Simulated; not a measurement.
Here is the system:

SrTiO$_{3}$:
```xyz
10
Lattice="-2.7439 2.7439 3.9046 2.7439 -2.7439 3.9046 2.7439 2.7439 -3.9046" Properties=species:S:1:pos:R:3 pbc="T T T"
Sr     0.0000     2.7439     1.9523
Sr     2.7439     0.0000     1.9523
Ti     0.0000     0.0000     0.0000
Ti     0.0000     0.0000     3.9046
O     -1.2367     1.5072     3.9046
O      3.9806     1.2367     0.0000
O      1.2367     1.5072     0.0000
O      1.5072     1.2367     3.9046
O      0.0000     0.0000     5.8569
O      0.0000     0.0000     1.9523
```

This is the PBEsol-relaxed structure. Tensor components refer to the Cartesian frame of this cell.

**Question.** All from the unnamed program at the PBEsol level (PAW), unless another level is named. Estimate the electron effective mass, band 1 of 2 at the edge.

**Answer.** 0.91 along x, 0.41 along z (mₑ).

**Question.** Predict the HSE06 gap on the PBEsol cell.

**Answer.** 3.47 eV.

**Question.** And the valence-band maximum?

**Answer.** on the Γ–X line, 27 % of the way from Γ.

Space group I4/mcm. The first step of the workflow began from a Materials Project structure, measured or hypothetical; the Crystallography Open Database files this formula in space group No. 140, but the cells were not matched. It is not the phase usual at ambient conditions (space group No. 221). Symmetry was held in the PBEsol relaxation. At this level the phase is dynamically unstable (imaginary phonons). No spin polarisation was allowed. Spin–orbit coupling is left out wherever it is not named.

Potentials: the earlier of the program's two PAW sets. The files were generated under PBE; for other functionals the program regenerates the frozen cores, and for LDA and PBEsol the local potential too.
